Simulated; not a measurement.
HfB$_{2}$:
```
CELL_PARAMETERS angstrom
     -1.69108     1.69108     3.11435
      1.69108    -1.69108     3.11435
      1.69108     1.69108    -3.11435
ATOMIC_POSITIONS crystal
  Hf 0.00000 0.00000 0.00000
  B  0.37505 0.37505 0.00000
  B  0.62495 0.62495 0.00000
```

Relaxed with PBEsol. Special points in fractions of this cell's reciprocal vectors: Γ (0.000, 0.000, 0.000); X (0.000, 0.000, 0.500); P (0.250, 0.250, 0.250); N (0.000, 0.500, 0.000); M (0.500, 0.500, -0.500); S (0.324, 0.676, -0.324); S0 (-0.324, 0.324, 0.324); R (-0.147, 0.147, 0.500); G (0.500, 0.500, -0.147).

**Question.** List the band energies nearest the Fermi level at these points for the unnamed program at the PBEsol level (PAW).

**Answer.** In eV from the Fermi level; about four levels below and three above (degenerate sets whole), none deeper than 8.9 eV; points with the same levels are listed once.

```tsv
k	below	above
Γ	-4.30 -0.33 -0.33 -0.02	1.03 1.39 1.39
X	-3.41 -2.18 -1.67 -0.53	2.18 6.01 6.07
P	-3.72 -3.51 -3.51	0.52 0.76 0.76
N	-6.66 -3.16 -2.43 -1.32	2.74 3.58 5.01
M	-5.85 -1.11 -0.52 -0.52	0.32 3.96 4.06 4.06
S	-5.28 -4.97 -2.15 -0.85	3.31 3.66 4.21
R	-4.54 -3.38 -2.78 -1.25	0.37 2.51 5.19
```

Space group I4/mmm (MoSi2 or CaC2 type). A made-up cell: these elements were put on the sites of a structure type; neither database checked (COD, Materials Project) lists it. COD files the formula under space group No. 191, so this cell is another polymorph or a model. Whether it is the stable phase at ambient conditions was not checked. Symmetry was held in the PBEsol relaxation; of distortions, only those at the zone centre were tested. No spin polarisation was allowed. Spin–orbit coupling is left out wherever it is not named.

Potentials: the earlier of the program's two PAW sets. The files were generated under PBE; for other functionals the program regenerates the frozen cores, and for LDA and PBEsol the local potential too.
